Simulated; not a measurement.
A starting guess for HfO2:

```yaml
crystal:
  lattice:
    - [2.98748, 0.00000, 0.00000]
    - [-1.49374, 2.58723, 0.00000]
    - [0.00000, 0.00000, 4.81942]
  atoms:
    - { symbol: Hf, position: [0.00000, 0.00000, 0.00000] }
    - { symbol: O, position: [0.33333, 0.66667, 0.25200] }
    - { symbol: O, position: [0.66667, 0.33333, 0.74800] }
```

**Question.** What pressure and largest force component does the unnamed program at the LDA level (PAW) find here?

**Answer.** 1.9 GPa and 3.12 eV/Å, at a cutoff of 420 eV. The pressure is rough: later in the relaxation, resetting the plane-wave basis to the new cell alone moved it by about 1 GPa.

**Question.** Cell and atoms are relaxed under the start's symmetry. What changes?

**Answer.** The volume grows by 8.7 % and the energy changes by -356 meV/atom; space group P-3m1. Structure at the end of this first relaxation, on a 9×9×5 k-mesh:
```yaml
crystal:
  lattice:
    - [3.19701, 0.00000, 0.00000]
    - [-1.59851, 2.76869, 0.00000]
    - [0.00000, 0.00000, 4.57332]
  atoms:
    - { symbol: Hf, position: [0.00000, 0.00000, 0.00000] }
    - { symbol: O, position: [0.33333, 0.66667, 0.20876] }
    - { symbol: O, position: [0.66667, 0.33333, 0.79124] }
```

The cell is a constructed one: a structure type filled with these elements; neither database checked (COD, Materials Project) lists it. It is not the phase usual at ambient conditions (monoclinic, space group No. 14). Symmetry was held in the LDA relaxation; whether a distortion lowers the energy is not shown. No spin polarisation was allowed. A crystal of weakly bound layers computed without a dispersion correction: the cell and the soft elastic constants depend strongly on that. Spin–orbit coupling is left out wherever it is not named.

Potentials: the earlier of the program's two PAW sets. The files were generated under PBE; for other functionals the program regenerates the frozen cores, and for LDA and PBEsol the local potential too.
